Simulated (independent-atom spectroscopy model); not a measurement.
Simulated for a thin foil from relativistic binary-encounter-Bethe cross sections with tabulated yields, Coster-Kronig feeding and branching; no absorption or detector response. Only a fixed set of main lines is modelled (Kα, Kβ; from Sc Lℓ, Lη, Lα, Lβ1-4,6,15, Lγ1-3; from Gd Mα and Mβ, which are rough), and Siegbahn partners within 80 eV are merged at their weighted mean. Lines under 0.5 % are left out. Conditions: 300 keV beam, spectrum up to 10 keV.

Question: Every element of the compound shows at least one peak. Which elements are present, and in what ratio?

```
energy (keV)  relative intensity
       0.395                 2.9
       0.401                 1.0
       0.452                 7.1
       0.458                 2.6
       0.529                0.97
       2.503                 3.7
       2.660                 1.1
       2.838               100.0
       2.990                37.2
       3.062                 8.6
       3.087                0.69
       3.172                 8.1
       3.329                 3.1
       3.553                 1.5
       4.509                33.3
       4.932                 4.3
```

In this model the signal per atom, relative to the largest, is 0.999 for the peak at 4.509, 1.00 for the peak at 2.838.

Answer: TiPd₃. Assignments: 0.395 Ti Lℓ, 0.401 Ti Lη, 0.452 Ti Lα1,2, 0.458 Ti Lβ1, 0.529 Ti Lβ3,4, 2.503 Pd Lℓ, 2.660 Pd Lη, 2.838 Pd Lα1,2, 2.990 Pd Lβ1, 3.062 Pd Lβ3,4, 3.087 Pd Lβ6, 3.172 Pd Lβ2,15, 3.329 Pd Lγ1, 3.553 Pd Lγ2,3, 4.509 Ti Kα1,2, 4.932 Ti Kβ1,3. Intensity over signal per atom gives Ti 33.3/0.999 ≈ 33, Pd 100.0/1.00 ≈ 100, in the ratio 1 : 3.
